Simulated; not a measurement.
A comparison from first-principles data. Between its transverse and longitudinal optical frequencies a polar crystal has a negative permittivity, reflects like a metal and carries surface phonon polaritons.

cubic BN serves as the reference. Cubic crystals with one infrared-active mode.

Computed with a plane-wave PAW program. ω_TO: PBE, linear response at the zone centre; ε∞, ε₀: PBE, linear response, mean over directions (which differ by under 30 %).

Runs started from generated or typed cells of the structure named: CaF2; cubic BN; AlN. Over 15 meV/atom above the lowest phase of their formula at hand: cubic BN (60 meV/atom above a layered phase, r²SCAN without a dispersion term, so no reliable measure of which phase is stable), AlN (24 meV/atom, r²SCAN). Spin–orbit coupling is left out unless named.

| crystal | ω_TO (cm⁻¹) | ε∞ | ε₀ (static) |
|---|---|---|---|
| CaF2 (fluorite) | 228 | 2.26 | 8.73 |
| CsBr (CsCl type) | 55 | 2.93 | 9.63 |
| cubic BN, reference | 1026 | 4.61 | 6.97 |
| AlN (zinc blende) | 635 | 4.62 | 8.66 |

The figures follow from the printed values by these rules: Lyddane–Sachs–Teller: ω_LO = ω_TO √(ε₀/ε∞); surface mode against vacuum, where ε = −1: ω_TO √((ε₀ + 1)/(ε∞ + 1)); wavelength = 10⁴/wavenumber; width = (ω_LO − ω_TO)/ω_TO.

**Question.** Work out ω_LO by LST, surface mode, surface-mode wavelength and band width for CaF2.

**Answer.** 
1. ω_LO = 228 × √(8.73/2.26) = 448.1 cm⁻¹
2. surface mode: 228 × √((8.73 + 1)/(2.26 + 1)) = 393.9 cm⁻¹
3. surface-mode wavelength: 10⁴/393.9 = 25.4 μm
4. band width: 100 × (448.1 − 228)/228 = 97 %

**Question.** Which order results for band width (highest first)?

**Answer.** The same steps for every row:

```csv
crystal,ω_LO by LST (cm⁻¹),surface mode (cm⁻¹),surface-mode wavelength (μm),band width (%)
CaF2 (fluorite),448.1,393.9,25.4,97
CsBr (CsCl type),99.7,90.5,110,81
"cubic BN, reference",1261.6,1222.9,8.18,23
AlN (zinc blende),869.4,832.5,12.0,37
```

By band width (highest first): CaF2 (97 ± 6.3), CsBr (81 ± 5.8), AlN (37 ± 4.4), cubic BN (23 ± 4.0). The ± follows from allowances picked for this note (ω_TO 3 %, ε∞ 4 %, ε₀ 5 %, 0.5 % on the figure itself), carried to first order and added in quadrature; ≈ joins neighbours closer than their two ± added in quadrature. 3 of the 3 others clearly beat the reference on this figure.

Damping, which sets the quality of the modes, is not computed. Where several phases of a formula are at hand, those over 0.1 eV/atom above the lowest were not drawn (by r²SCAN where it compared them, else by the largest value; a layered or molecular lowest phase counts only with a dispersion term); other phases could lie lower still. The rows are a sample and no shortlist: familiar crystals first, some related and some not, whatever their agreement with measurement; tables with many equal figures were not kept. Limits of the draw: cubic crystals with one polar mode, ε₀ over 1.03 ε∞; for ε, a gap over 0.5 eV at its level, values under 300, no layered crystals; no unfamiliar magnets, and cubic perovskites only if shown or known to be stable. As a rule kept out of such tables: 4f compounds, open-shell compounds run without a Hubbard term, cells found unstable in the tests at hand, cells close to a higher symmetry, and runs set to a pressure or over 12 % in volume from the crystal's fullest run.
